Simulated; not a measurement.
### Question
Each is relaxed and computed with DFT-PBE with PAW potentials. Which is the only one with a gap?
A) FeGe2, P6/mmm (Fe on 1a, Ge on 2d)
B) GeMo, P6/mmm (Mo on 3f, Ge on 1a, Ge on 2d)
C) GeS2, R-3m (Ge on 3a, S on 6c)
D) MnGe2, MoSi2 or CaC2 type

### Answer
C, GeS2, R-3m (Ge on 3a, S on 6c). GeS2: gap 0.67 eV (indirect); FeGe2: metal; MnGe2: metal; GeMo: metal. Spin orders computed, not proven ground states: FeGe2, P6/mmm (Fe on 1a, Ge on 2d) ferromagnetic; MnGe2, MoSi2 or CaC2 type antiferromagnetic. Constructed cells (a structure type filled with these elements, in neither database checked): GeS2, R-3m (Ge on 3a, S on 6c); FeGe2, P6/mmm (Fe on 1a, Ge on 2d); MnGe2, MoSi2 or CaC2 type; GeMo, P6/mmm (Mo on 3f, Ge on 1a, Ge on 2d). Weakly bound layers, chains or molecules computed without a dispersion correction, so cells and soft constants are ill determined: GeS2, R-3m (Ge on 3a, S on 6c). All cells were relaxed under the symmetry of their starts (and spin orders); stability against distortions was not tested throughout. Rows with no word on spin ran without spin polarisation. Scalar-relativistic: spin–orbit coupling is off unless named, which matters more the heavier the elements.

Potentials: the later of the program's two PAW sets.
